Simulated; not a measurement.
## Troubleshooting: LaFeAsO

The cell (8 atoms) is LaFeAsO as a randomly packed, unrelaxed cell.

All numbers below come from DFT, r2SCAN, PAW, plane waves, scalar-relativistic.

```yaml
crystal:
  lattice:
    - [5.528234, 0.702562, -0.136367]
    - [-0.178902, 4.814466, -0.283226]
    - [-0.104563, 0.679478, 5.463555]
  atoms:
    - { symbol: La, position: [0.254931, 0.670068, 0.759446] }
    - { symbol: La, position: [0.616667, 0.137758, 0.554331] }
    - { symbol: Fe, position: [0.765698, 0.664781, 0.909863] }
    - { symbol: Fe, position: [0.082088, 0.538181, 0.261563] }
    - { symbol: As, position: [0.761863, 0.144804, 0.06082] }
    - { symbol: As, position: [0.597092, 0.655506, 0.296653] }
    - { symbol: O, position: [0.402098, 0.294887, 0.116553] }
    - { symbol: O, position: [0.963795, 0.300077, 0.791759] }
hamiltonian:
  xc: r2scan
  pseudopotentials: { kind: paw }
basis:
  ecutwfc: 500
kpoints:
  mp_grid: { grid: [3, 4, 3] }
scf:
  occupations: { method: fermi_dirac, width: 0.05 }
  lower_state_search: "off"
  algorithm: density_mixing
  max_iter: 60
  mixing: { algorithm: anderson, ndim: 1, beta: 0.3, preconditioner: none }
output:
  forces: true
  stress: true
```

The starting density is a sum of atomic densities corrected by a trained network, so it is already close to self-consistency.

A semilocal functional without U tends to delocalise d and f electrons, and can give a metal where the real compound is an insulator. Spin is off, though the compound may be magnetic.

Launched as:
```sh
dft run input.yaml --threads 2 --pin off --max-ram 5120MiB --backend cpu --events-out ev --progress --plain --runs-dir out
```

Wall time and machine: 6.4 min on 2 threads of Intel(R) Xeon(R) Platinum 8259CL CPU @ 2.50GHz (Skylake/Cascade Lake), on a shared host, peak memory 0.81 GiB.

```
SCF iter   1: F=-32360.753086 eV  HF=-32362.608883 eV  |F-HF|=1.86e0  |Δ(HF+E_count)|=         —  Δρ=3.67e-2  dr2=2.53e0  dr2_τ=2.27e-1  ethr=1.77e-3  ⟨swp⟩=8.5  Hψ=4508  notcnv=0
SCF iter   2: F=-32175.737273 eV  HF=-32368.220510 eV  |F-HF|=1.92e2  |Δ(HF+E_count)|=    5.61e0  Δρ=3.09e-1  dr2=2.01e2  dr2_τ=2.20e0  ethr=1.77e-3  ⟨swp⟩=5.6  Hψ=2625  notcnv=0  defer=6
SCF iter   3: F=-31684.919616 eV  HF=-32494.166417 eV  |F-HF|=8.09e2  |Δ(HF+E_count)|=    1.26e2  Δρ=6.29e-1  dr2=8.16e2  dr2_τ=6.60e0  ethr=1.77e-3  ⟨swp⟩=12.4  Hψ=6606  notcnv=0  defer=5
SCF iter   4: F=-31473.091518 eV  HF=-32623.601074 eV  |F-HF|=1.15e3  |Δ(HF+E_count)|=    1.29e2  Δρ=7.36e-1  dr2=1.15e3  dr2_τ=1.50e1  ethr=1.77e-3  ⟨swp⟩=14.1  Hψ=8599  notcnv=0  defer=85
SCF iter   5: F=-31471.650251 eV  HF=-32595.971549 eV  |F-HF|=1.12e3  |Δ(HF+E_count)|=    2.76e1  Δρ=7.05e-1  dr2=1.14e3  dr2_τ=1.72e1  ethr=1.77e-3  ⟨swp⟩=14.8  Hψ=9839  notcnv=0  defer=71
SCF iter   6: F=-31452.860812 eV  HF=-32616.110299 eV  |F-HF|=1.16e3  |Δ(HF+E_count)|=    2.01e1  Δρ=7.20e-1  dr2=1.18e3  dr2_τ=1.93e1  ethr=1.77e-3  ⟨swp⟩=15.1  Hψ=10254  notcnv=0  defer=84
SCF iter   7: F=-31442.630462 eV  HF=-32607.882342 eV  |F-HF|=1.17e3  |Δ(HF+E_count)|=    8.23e0  Δρ=7.16e-1  dr2=1.18e3  dr2_τ=2.02e1  ethr=1.77e-3  ⟨swp⟩=15.2  Hψ=10342  notcnv=0  defer=76
[... 46 iterations left out ...]
SCF iter  54: F=-31451.080428 eV  HF=-32617.043427 eV  |F-HF|=1.17e3  |Δ(HF+E_count)|=    9.12e0  Δρ=7.17e-1  dr2=1.18e3  dr2_τ=2.07e1  ethr=1.77e-3  ⟨swp⟩=13.9  Hψ=10599  notcnv=0  defer=104
SCF iter  55: F=-31441.715707 eV  HF=-32607.892449 eV  |F-HF|=1.17e3  |Δ(HF+E_count)|=    9.15e0  Δρ=7.17e-1  dr2=1.18e3  dr2_τ=2.04e1  ethr=1.77e-3  ⟨swp⟩=14.6  Hψ=10488  notcnv=0  defer=99
SCF iter  56: F=-31451.010225 eV  HF=-32617.043988 eV  |F-HF|=1.17e3  |Δ(HF+E_count)|=    9.15e0  Δρ=7.17e-1  dr2=1.18e3  dr2_τ=2.07e1  ethr=1.77e-3  ⟨swp⟩=14.0  Hψ=11083  notcnv=0  defer=107
SCF iter  57: F=-31441.493979 eV  HF=-32607.912224 eV  |F-HF|=1.17e3  |Δ(HF+E_count)|=    9.13e0  Δρ=7.17e-1  dr2=1.19e3  dr2_τ=2.04e1  ethr=1.77e-3  ⟨swp⟩=15.0  Hψ=10904  notcnv=0  defer=94
SCF iter  58: F=-31450.295403 eV  HF=-32617.100401 eV  |F-HF|=1.17e3  |Δ(HF+E_count)|=    9.19e0  Δρ=7.17e-1  dr2=1.19e3  dr2_τ=2.08e1  ethr=1.77e-3  ⟨swp⟩=20.4  Hψ=23375  notcnv=0
SCF iter  59: F=-31440.799018 eV  HF=-32608.090979 eV  |F-HF|=1.17e3  |Δ(HF+E_count)|=    9.01e0  Δρ=7.17e-1  dr2=1.19e3  dr2_τ=2.04e1  ethr=1.77e-3  ⟨swp⟩=16.2  Hψ=27110  notcnv=0
SCF iter  60: F=-31450.107004 eV  HF=-32617.183276 eV  |F-HF|=1.17e3  |Δ(HF+E_count)|=    9.09e0  Δρ=7.17e-1  dr2=1.19e3  dr2_τ=2.08e1  ethr=1.77e-3  ⟨swp⟩=19.8  Hψ=26393  notcnv=0
did not converge after 60 iterations: dr2 = 1.19e3 (threshold 1.00e-7), under the density mixer `anderson` [...]
```

Problem. What is going wrong, and which changes make it converge?

Solution. The run falls into a cycle of 2 steps and the residual stays around 1e+03 eV: the energy estimate swings by 9.3 eV, as each step overshoots and the next one undoes it. The setting at fault is “linear mixing, β 0.3, no preconditioner”: with the default settings (MSR1 mixing, preconditioner LDOS) the same cell converges in 16 iterations, with no gap on the k-mesh. The step is too long for the response of this metal; Kerker's filter doesn't cure it, so long-wavelength sloshing isn't the whole cause. Changes that cure it: a switch to direct minimisation allowed after 20 iterations, with a limit of 60 (31 iterations); mixing history raised to 8 (21 iterations). No help: Kerker preconditioner added (cycles, last residual 4e+02 eV); β lowered to 0.075 (cycles, last residual 2e+02 eV).
